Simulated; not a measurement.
A starting guess for CdS:

```yaml
crystal:
  lattice:
    - [0.00000, 2.92623, 2.92623]
    - [2.92623, 0.00000, 2.92623]
    - [2.92623, 2.92623, 0.00000]
  atoms:
    - { symbol: S, position: [0.75000, 0.75000, 0.75000] }
    - { symbol: Cd, position: [0.00000, 0.00000, 0.00000] }
```

Q: What pressure does plane-wave PAW PBEsol find here?

A: -0.9 GPa.

Q: Cell and atoms are relaxed under the start's symmetry. What changes?

A: The volume shrinks by 1.4 % and the energy changes by -1 meV/atom; space group F-43m. Structure at the end of this first relaxation, on a coarse k-mesh:
```yaml
crystal:
  lattice:
    - [0.00000, 2.91239, 2.91239]
    - [2.91239, 0.00000, 2.91239]
    - [2.91239, 2.91239, 0.00000]
  atoms:
    - { symbol: S, position: [0.75000, 0.75000, 0.75000] }
    - { symbol: Cd, position: [0.00000, 0.00000, 0.00000] }
```

The cell was relaxed with PBEsol under the symmetry of its start.

Potentials: the later of the program's two PAW sets.
